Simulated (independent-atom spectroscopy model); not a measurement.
**X-ray reflectivity of AlAs / LiF / WSe₂ / MgO**

Simulated: specular X-ray reflectivity by Parratt recursion with Névot-Croce roughness and Henke factors; no beam divergence or background; θ is the grazing angle of incidence, not 2θ. Photon energy 17479.3 eV; layers from the top.

```
layer  density (g/cm³)  thickness (nm)  roughness of its top (nm)
 AlAs             3.51            1.61                       0.54
  LiF             2.52            7.31                       0.54
 WSe₂             9.32            39.8                       0.86
  MgO             3.58       substrate                       0.65
```

(θ (°), log₁₀ R): (0.060, -0.01), (0.070, -0.02), (0.080, -0.02), (0.090, -0.02), (0.100, -0.03), (0.110, -0.04), (0.120, -0.05), (0.130, -0.06), (0.140, -0.08), (0.150, -0.12), (0.160, -0.17), (0.170, -0.24), (0.180, -0.36), (0.190, -0.64), (0.200, -0.78), (0.210, -1.12), (0.220, -1.08), (0.230, -1.16), (0.240, -1.56), (0.250, -1.41), (0.260, -1.43), (0.270, -1.90), (0.280, -2.00), (0.290, -1.81), (0.300, -2.08), (0.310, -2.96), (0.320, -2.71), (0.330, -2.51), (0.340, -2.79), (0.350, -3.35), (0.360, -4.40), (0.370, -3.48), (0.380, -2.83), (0.390, -2.73), (0.400, -3.12), (0.410, -3.42), (0.420, -2.79), (0.430, -2.64), (0.440, -2.90), (0.450, -3.36), (0.460, -2.98), (0.470, -2.80), (0.480, -3.01), (0.490, -3.61), (0.500, -3.45), (0.510, -3.17), (0.520, -3.34), (0.530, -4.14), (0.540, -4.36), (0.550, -3.80)

The reflectivity stays below one half from 0.18° on. Away from its ends the grid shows 9 minima deeper than 0.02 in log₁₀ R, and log₁₀ R is -3.8 at 0.55°.
